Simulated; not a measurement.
A starting guess for BiB:

```xyz
2
Lattice="0.0000 2.5928 2.5928 2.5928 0.0000 2.5928 2.5928 2.5928 0.0000" Properties=species:S:1:pos:R:3 pbc="T T T"
Bi     0.0000     0.0000     0.0000
B      2.5928     2.5928     2.5928
```

Q: What pressure does the unnamed program at the r²SCAN level (PAW) find here?

A: 3.8 GPa.

Q: Cell and atoms are relaxed under the start's symmetry. What changes?

A: The volume grows by 4.0 % and the energy changes by -8 meV/atom; space group Fm-3m. Structure at the end of this first relaxation, on a coarse k-mesh:
```xyz
2
Lattice="0.0000 2.6266 2.6266 2.6266 0.0000 2.6266 2.6266 2.6266 0.0000" Properties=species:S:1:pos:R:3 pbc="T T T"
Bi     0.0000     0.0000     0.0000
B      2.6266     2.6266     2.6266
```

A made-up cell: these elements were put on the sites of a structure type; neither database checked (COD, Materials Project) lists it. Its standing as an ambient phase is unchecked. Symmetry was held in the r²SCAN relaxation; its stability against distortions is not shown here. Spin–orbit coupling is left out wherever it is not named.

Potentials: the later of the program's two PAW sets.
